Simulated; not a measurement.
Input:

Input:
```yaml
crystal:
  lattice:
    - [4.6873177511, 0.0, 0.0]
    - [0.0, 4.6873177511, 0.0]
    - [0.0, 0.0, 4.6873177511]
  atoms:
    - { symbol: Lu, position: [0.5, 0.0, 0.0] }
    - { symbol: Lu, position: [0.0, 0.5, 0.0] }
    - { symbol: Lu, position: [0.0, 0.0, 0.5] }
    - { symbol: Ga, position: [0.5, 0.5, 0.5] }
    - { symbol: C, position: [0.0, 0.0, 0.0] }
kpoints:
  mp_grid: { grid: [9, 9, 9] }
  band_path:
    path:
      - [[0.0, 0.0, 0.0], [0.0, 0.5, 0.0], [0.5, 0.5, 0.0], [0.0, 0.0, 0.0], [0.5, 0.5, 0.5], [0.0, 0.5, 0.0]]  # Γ-X-M-Γ-R-X
      - [[0.5, 0.5, 0.5], [0.5, 0.5, 0.0]]  # R-M
    npoints: 18
hamiltonian:
  xc: r2scan
  pseudopotentials: { kind: paw }
scf:
  n_extra_bands: 10
  convergence: { dr2_threshold: 0.0000000001 }
  occupations: { method: gaussian, width: 0.05 }
checkpoint: { write: metal.run }
output:
  forces: true
  stress: true
  eigenvalues: true
  cutoff_correction: 700 eV
  dos:
    e_range: [-15.0, 12.0]
    de: 0.05
    nscf_kmesh: { grid: [13, 13, 13] }
    projected: { site_lists: { cell: [C, Ga, Lu] } }
```

Output (shortened):

```
Lu: projections on atomic orbitals take those of the free atom [Kr 4d10] 4f14 5s2 5p6 5d1 6s2, of charge +0.00 (hamiltonian.pseudopotentials.projection_atoms) …
Pseudopotential: Lu, paw, valence charge 25
Pseudopotential: Ga, paw, valence charge 13
Pseudopotential: C, paw, valence charge 4
Functional definition: r2SCAN
Crystal: 5 atoms, lattice volume = 102.985 Å³
Basis set: ecut = 500 eV, 2601 PW (Γ), exchange–correlation on 144×144×144 points (64 copies of the dense FFT grid, shifted against one another)
Bands: 56, of which v1, the nominal top of the filled ones, is band 46 counted from 1 (45 counted from 0)
Symmetry: 48 space group operations
Space group: Pm-3m (ITA 221), of the structure as read, at distance tolerance 4.7e-5 Å
k-points: 35 of 729
SCF iter   1: F=—  HF=-48276.300888 eV  |F-HF|=—  |Δ(HF+E_count)|=         —  Δρ=1.11e-2  dr2=1.02e-1  dr2_τ=1.68e-1  ethr=1.77e-3  ⟨swp⟩=5.2  Hψ=7476  notcnv=0
preconditioner: auto → Resta (q_TF=auto, 2.677 Å⁻¹)
SCF iter   2: F=—  HF=-48276.358041 eV  |F-HF|=—  |Δ(HF+E_count)|=   5.72e-2  Δρ=7.49e-3  dr2=5.30e-2  dr2_τ=9.54e-3  ethr=1.11e-4  ⟨swp⟩=3.9  Hψ=5082  notcnv=0  defer=135
SCF iter   3: F=—  HF=-48276.323266 eV  |F-HF|=—  |Δ(HF+E_count)|=   3.48e-2  Δρ=4.12e-3  dr2=1.88e-2  dr2_τ=6.94e-4  ethr=5.76e-5  ⟨swp⟩=2.9  Hψ=4254  notcnv=0  defer=132
SCF iter   4: F=—  HF=-48276.323544 eV  |F-HF|=—  |Δ(HF+E_count)|=   2.78e-4  Δρ=1.57e-3  dr2=3.17e-3  dr2_τ=2.08e-4  ethr=2.04e-5  ⟨swp⟩=2.0  Hψ=3094  notcnv=0  defer=132
SCF iter   5: F=—  HF=-48276.321896 eV  |F-HF|=—  |Δ(HF+E_count)|=   1.65e-3  Δρ=6.43e-4  dr2=6.20e-4  dr2_τ=1.25e-5  ethr=3.45e-6  ⟨swp⟩=2.0  Hψ=3017  notcnv=0  defer=132
SCF iter   6: F=—  HF=-48276.321928 eV  |F-HF|=—  |Δ(HF+E_count)|=   3.14e-5  Δρ=7.21e-4  dr2=7.31e-4  dr2_τ=5.81e-5  ethr=6.73e-7  ⟨swp⟩=2.2  Hψ=3376  notcnv=0  defer=132
SCF iter   7: F=—  HF=-48276.321819 eV  |F-HF|=—  |Δ(HF+E_count)|=   1.08e-4  Δρ=3.18e-4  dr2=1.38e-4  dr2_τ=1.76e-6  ethr=6.73e-7  ⟨swp⟩=2.0  Hψ=2803  notcnv=0  defer=132
SCF iter   8: F=—  HF=-48276.321798 eV  |F-HF|=—  |Δ(HF+E_count)|=   2.09e-5  Δρ=8.62e-5  dr2=9.74e-6  dr2_τ=1.64e-7  ethr=1.50e-7  ⟨swp⟩=2.0  Hψ=2838  notcnv=0  defer=132
SCF iter  13: F=-48276.321798 eV  HF=-48276.321798 eV  |F-HF|=2.18e-11  |Δ(HF+E_count)|=  5.82e-11  Δρ=1.30e-7  dr2=1.29e-11  dr2_τ=4.17e-13  ethr=1.00e-12  ⟨swp⟩=5.0  Hψ=7864  notcnv=0
the last iteration of the SCF fills more bands at one k-point than at another …
SCF 1 converged in 13 iterations: F = -48276.321798 eV  dr2 = 1.29e-11
NSCF: frozen V_eff on 110 k-points
NSCF: frozen V_eff on 84 k-points
SCF converged after 13 iterations
Free energy (F): -48276.321798 eV
Harris-Foulkes:  -48276.321798 eV  (|F-HF|=2.18e-11)
Internal energy: -48276.321409 eV  (E = F + TS)
E sigma→0 (E₀):  -48276.321604 eV
Entropy (-TS):   -0.000389 eV (-0.078 meV/atom)
Estimated correction to a cutoff of 700 eV: -0.008864 eV
Fermi energy:    13.677094 eV
--- Per-component energies (eV) ---
  E_band       = 37.447768
  E_kinetic    = 1466.857386
  E_local      = -21902.781677  (includes V_loc(G=0)·N_el)
  E_nonlocal   = 2158.968619
  E_hartree    = 9303.474864
  E_xc         = -755.987678
  E_vxc        = -1004.759750  (∫ρ·V_xc dr)
  E_paw        = -24253.732421  (= ΣΔE_a)
  E_vpaw       = 657.918566  (= ΣTr[D̂ρ^β])
  E_aug_tail   = -0.000002  (compensation charges beyond the density's cutoff)
  E_vtau       = 54.295190  (kinetic-family band-sum trace: ∫τ·v_τ [+ j·A + Jᵃ·Aᵃ] dr)
  E_ewald      = -14294.475225
  E_core_change = 1.354726  (= ΣΔE_core)
  E_smearing   = -0.000389  (= −TS)
  E_closure    = 0.000000  (closes the sum)
  Σ components = -48276.321798   (vs F -48276.321798, Δ=0.00e0)
  [band-id]    e_kinetic+e_local+e_nonlocal+2·e_hartree+e_vxc+e_vpaw+e_augmentation_tail+e_vtau = 37.448059   (vs E_band 37.447768, Δ=2.91e-4)
--- Forces (eV/Å), atoms counted from 1 ---
  atom   1  Lu     0.00000000     0.00000000     0.00000000
  atom   2  Lu     0.00000000     0.00000000     0.00000000
  atom   3  Lu     0.00000000     0.00000000     0.00000000
  atom   4  Ga     0.00000000     0.00000000     0.00000000
  atom   5  C      0.00000000     0.00000000     0.00000000
  max |Σ_I F_I| component: 0.0 eV/Å
--- Stress (GPa, compression-positive) ---
       -0.007481       0.000000       0.000000
        0.000000      -0.007481       0.000000
        0.000000       0.000000      -0.007481
  P = ⅓ Tr σ = -0.0075 GPa (-0.075 kbar)
--- Band table (eV; the first three rows and the last of 35) ---
  k-point 0: bands = ["-43.6643", "-43.6088", "-43.6088", "-13.9854", "-13.9854", "-13.9854", "-13.7263", "-13.7263", "-13.7263", "-13.4325", "-13.4325", "-13.4325", "-0.4441", "-0.4441", "-0.4441", "-0.4423", "-0.4423", "2.3232", "6.7027", "9.0945", …
  k-point 1: bands = ["-43.6628", "-43.6103", "-43.6088", "-13.9768", "-13.9768", "-13.9737", "-13.7291", "-13.7291", "-13.7275", "-13.4502", "-13.4388", "-13.4388", "-0.4440", "-0.4436", "-0.4436", "-0.4418", "-0.4413", "2.4072", "6.7760", "9.0910", …
  k-point 2: bands = ["-43.6586", "-43.6145", "-43.6088", "-13.9527", "-13.9527", "-13.9400", "-13.7380", "-13.7380", "-13.7305", "-13.4993", "-13.4553", "-13.4553", "-0.4439", "-0.4424", "-0.4424", "-0.4405", "-0.4386", "2.6335", "6.9749", "9.0784", …
  k-point 34: bands = ["-43.6282", "-43.6265", "-43.6265", "-14.1627", "-13.9823", "-13.9804", "-13.9804", "-13.5747", "-13.5747", "-13.5723", "-13.3488", "-13.3488", "-0.4470", "-0.4470", "-0.4470", "-0.4296", "-0.4296", "4.7210", "8.0140", "9.1214", …
```

Cost: about 90 core-seconds (a rough figure) on shared cores.

The first step of the workflow began from a Materials Project structure, measured or hypothetical; the Crystallography Open Database copy checked does not list it. Its standing as an ambient phase is unchecked. The r²SCAN relaxation kept the symmetry of its start; its stability against distortions is not shown here. Scalar-relativistic: spin–orbit coupling is off unless named, which matters more the heavier the elements.

Potentials: the later of the program's two PAW sets.

The program is a plane-wave DFT code.
